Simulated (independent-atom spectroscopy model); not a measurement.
# Sc: photoelectron survey

Material: Sc, density 2.99 g/cm³ (nominal value). Simulated survey. Each area is atoms × Dirac-Hartree-Slater cross section × dipole angular factor (unpolarised light) × TPP-2M mean free path, with flat transmission and tabulated elemental binding energies, so there are no chemical shifts. The TPP-2M gap parameter is set to 0, which shortens the paths if the solid is an insulator. Listed are full shells bound by more than 14 eV, with kinetic energy above 150 eV and area above 1 % of the strongest (a doublet is listed only if both partners pass the cuts on binding and kinetic energy, and then whole if its stronger partner passes 1 %); Auger lines and the 2s levels of N, O and F are left out, and shallow levels are bands in real solids.

Input settings:

```yaml
task: "xps"
elements: ["Sc"]
counts: [1]
density: 2.99   # g/cm^3
photon_energy: 1486.7   # eV
source_analyser_angle: 54.7   # deg
valence_electrons: 3
tpp_gap_parameter: 0.0   # eV
```

Conditions: photon energy 1486.7 eV, 54.7° between source and analyser.

Peaks as binding energy (eV) (assignment, relative intensity): 28.3 (Sc 3p, 19.7), 51.1 (Sc 3s, 12.3), 398.7 (Sc 2p3/2, 100.0), 403.6 (Sc 2p1/2, 51.3), 498.0 (Sc 2s, 66.3).
